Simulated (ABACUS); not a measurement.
Set-up for a self-consistent single point of InSb (F-43m, 8 atoms in the cell; from Materials Project mp-20012, changed as shown).

```xyz
8
Lattice="6.5006 0.0000 0.0000 0.0000 6.5006 0.0000 0.0000 0.0000 6.5006" Properties=species:S:1:pos:R:3 pbc="T T T"
In     0.0000     0.0000     0.0000
In     0.0000     3.2503     3.2503
In     3.2503     0.0000     3.2503
In     3.2503     3.2503     0.0000
Sb     1.6251     1.6251     4.8754
Sb     1.6251     4.8754     1.6251
Sb     4.8754     1.6251     1.6251
Sb     4.8754     4.8754     4.8754
```

All values come from this method and carry its errors: LDA (PW92), numerical atomic orbitals DZP (confined pseudo-atomic orbitals with Gaussian additions; energy shift 0.01 Ry), PseudoDojo 0.4 standard norm-conserving LDA (tails mended) pseudopotentials in ABACUS.

ABACUS settings:

- basis: DZP numerical atomic orbitals, energy shift 0.01 Ry
- KPT: Gamma 4 4 4 0 0 0
- basis_type: lcao
- dft_functional: PWLDA
- ecutwfc: 100 Ry
- smearing_method: fd
- smearing_sigma: 0.00999582 Ry
- potentials: PseudoDojo 0.4 standard norm-conserving LDA (tails mended)
- symmetry: 1
- symmetry_prec: 1e-05
- ks_solver: scalapack_gvx
- scf_nmax: 100
- scf_thr: 1.0e-07
- mixing_type: broyden
- mixing_beta: 0.4

Results:

Number of valence electrons: 112
Number of bands: 68
Number of k-points after the program's reduction: 10
Size of the basis: 200
Number of SCF iterations: 10
Free energy E − TS: -17083.4484 eV
Fermi level (on the code's own zero): 7.43 eV
Pressure: -1.27 GPa

Stress (GPa, positive for compression):
```
-1.27   0.00   0.00
 0.00  -1.27   0.00
 0.00   0.00  -1.27
```

For comparison: a first run was changed to give this one (lattice scaled by 0.98), and from it to this one the free energy goes down by 33.3 meV/atom and the pressure goes from -3.56 to -1.27 GPa.

The atom-centred basis is finite, which shifts total energies and pressures against plane waves. The structure comes from a collection of computed structures, made at another level of theory; the collection holds predicted forms beside known ones. No clean gap shows at this smearing width and mesh (spacing up to 0.24 Å⁻¹); the mesh is coarse for partly filled bands, so the values carry mesh errors. Semi-local functionals can close small gaps.

Cost on one core: very roughly 60 core-seconds.

The atomic orbitals were generated for these runs; they are not ABACUS's published sets and were checked against plane waves on a few crystals only.

“Tails mended”: in these copies of the files the far tail of each local potential was reset to the Coulomb form.
